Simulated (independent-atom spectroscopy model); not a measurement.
Ti: electron backscattering and penetration

Material: Ti, density 4.54 g/cm³ (nominal value). Monte Carlo simulation with 6000 electron tracks, free-atom Dirac elastic cross sections and the Joy-Luo stopping power; no straggling, secondaries or channelling.

Beam tilt 45° from the normal.

```tsv
beam (keV)	backscatter coefficient	mean exit energy / beam energy	depth holding 99 % of tracks (nm)	median deposition depth (nm)	radius holding 90 % of exits (nm)
3	0.36	0.70	85	24	54
5	0.36	0.71	190	54	120
7	0.37	0.71	320	95	210
```

Run: 0.43 s of CPU time on 1 thread of Intel(R) Xeon(R) Processor @ 2.60GHz (shared host), peak memory 0.87 GiB.
